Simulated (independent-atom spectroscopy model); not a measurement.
Ca₅Ir₂N₆: X-ray fluorescence

Material: Ca₅Ir₂N₆, density 5.428 g/cm³ (from a DFT-relaxed cell). Calculated with the Sherman equation for a thick sample under monochromatic light: primary fluorescence only, ideal detector. Only a fixed set of main lines is modelled (Kα, Kβ; from Sc Lℓ, Lη, Lα, Lβ1-4,6,15, Lγ1-3; from Gd Mα and Mβ, which are rough), and Siegbahn partners within 80 eV are merged at their weighted mean. Lines under 1 keV or 0.3 % are left out.

Conditions: 8.048 keV photons, incidence 60°, take-off 40° from the surface.

```tsv
energy (keV)	assignment	relative intensity	depth (μm)
1.979	Ir Mα1,2	13.8	1.1
2.052	Ir Mβ	5.5	1.1
3.690	Ca Kα1,2	100.0	1.3
4.013	Ca Kβ1,3	14.9	1.5
```

The depth is the 1/e sampling depth of each line in this geometry.

Q: How do the shares of the listed intensity compare with the atomic fractions?

A: Ca: 85.6 % of the intensity, 38.5 % of the atoms; Ir: 14.4 % of the intensity, 15.4 % of the atoms. Excitation, fluorescence yield and absorption in the matrix differ from line to line. No peak is listed for N (not excited, outside the range or under the cut).
